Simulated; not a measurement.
Y(BC)₂ (space group P4/mbm)

```yaml
crystal:
  lattice:
    - [5.29285, 0.00000, 0.00000]
    - [0.00000, 5.29285, 0.00000]
    - [0.00000, 0.00000, 3.47037]
  atoms:
    - { symbol: Y, position: [0.50000, 0.50000, 0.00000] }
    - { symbol: Y, position: [0.00000, 0.00000, 0.00000] }
    - { symbol: B, position: [0.86394, 0.36394, 0.50000] }
    - { symbol: B, position: [0.13606, 0.63606, 0.50000] }
    - { symbol: B, position: [0.63606, 0.86394, 0.50000] }
    - { symbol: B, position: [0.36394, 0.13606, 0.50000] }
    - { symbol: C, position: [0.66235, 0.16235, 0.50000] }
    - { symbol: C, position: [0.33765, 0.83765, 0.50000] }
    - { symbol: C, position: [0.83765, 0.66235, 0.50000] }
    - { symbol: C, position: [0.16235, 0.33765, 0.50000] }
```

The slice is a (010) plane (indices of the conventional cell) through the point (0.636, 0.864, 0.500) (fractional), spanned by u = [001] and v = [100] in vectors of this cell: u (3.47 Å) and v (5.29 Å, at 90° to u). It covers one period; positions are fractions (u, v).

The numbers are results of LDA (plane waves to 420 eV, PAW, scalar-relativistic), not measurements. k mesh 9×9×13. Inside the PAW spheres the values are not all-electron values, and peaks at nuclei hang on which shells count as valence. This structure of Y(BC)2 comes from the Materials Project and wasn't matched to a measured cell, so whether it has been observed is unchecked. Y(BC)2 is run without spin polarisation. Y(BC)2 was relaxed with its symmetry unable to fall.

Three fields on this plane, each scaled to ten steps between its own extremes (0 low, 9 high; the total valence density on a logarithmic scale, the potential cut 8 eV below its top; x marks points blanked near nuclei; v = 0 in the bottom row):

Map A
```
|xxxx01578999987510xxx|
|xxxx02588999988520xxx|
|xxx0047899999987400xx|
|000036899999999863000|
|000147899999999874100|
|000036899999999863000|
|xxx0058999999998500xx|
|xxxx04799999999740xxx|
|xxxx03789999998730xxx|
|xxxx03789999998730xxx|
|xxxx03788888888730xxx|
|xxx0047777777777400xx|
|x00035665555556653000|
|001355543222234555310|
|334555320000002355543|
|565543100000000134556|
|666531000000000013566|
|665420000000000002456|
|665420000000000002456|
|665410000000000001456|
|765420000000000002456|
|666420000000000002466|
|666530000000000003566|
|666542000000000024566|
|555553200000000235555|
|334555421000012455543|
|002345544322344554320|
|000035666555566653000|
|xxx0036777777776300xx|
|xxxx02577888877520xxx|
|xxxx01578888887510xxx|
|xxxx00478999987400xxx|
```

Map B
```
|xxxx54321000012345xxx|
|xxxx54321000012345xxx|
|xxx6543210000123456xx|
|887654321000012345678|
|888764321000012346788|
|998765321000012356789|
|xxx8654210000124568xx|
|xxxx75431000013457xxx|
|xxxx76432100123467xxx|
|xxxx76432100123467xxx|
|xxxx76432111123467xxx|
|xxx8654321111234568xx|
|x88765432211223456788|
|776654333222233345667|
|665544333444433344556|
|544443345566554334444|
|433333456777765433333|
|333334567888876543333|
|222234578999987543222|
|222334578999987543322|
|333334578999987543333|
|333334568999986543333|
|443334467888876443334|
|444433456677665433444|
|554443344555544334445|
|555543333333333334555|
|666544332222223344566|
|776654322211222345667|
|xxx6543221111223456xx|
|xxxx54322111122345xxx|
|xxxx54322100122345xxx|
|xxxx54321100112345xxx|
```

Map C
```
|xxxx45432100123454xxx|
|xxxx55432100123455xxx|
|xxx6654210000124566xx|
|999875421000012457899|
|999876421000012467899|
|999876531000013567899|
|xxx7765310000135677xx|
|xxxx77642000024677xxx|
|xxxx77642100124677xxx|
|xxxx77642100124677xxx|
|xxxx77642000024677xxx|
|xxx7876310000136787xx|
|x77876420000002467877|
|777764200000000246777|
|666542000111100024566|
|444310002344320001344|
|222100024677642000122|
|111000146888864100011|
|110000258899885200001|
|110000368999986300001|
|221000368999986300012|
|322000257899875200022|
|332100136788763100123|
|443210013566531001234|
|444321001233210012344|
|555432000011000023455|
|666543200000000234566|
|566655321000012355666|
|xxx5654311001134565xx|
|xxxx56542111124565xxx|
|xxxx45543111134554xxx|
|xxxx45543111134554xxx|
```

Problem. Assign the maps to these fields: electron localisation function (ELF); valence electron density; electrostatic potential energy of an electron, from the cell's mean.

Solution. A is the electrostatic potential energy of an electron, from the cell's mean; B is the valence electron density; C is the electron localisation function (ELF).
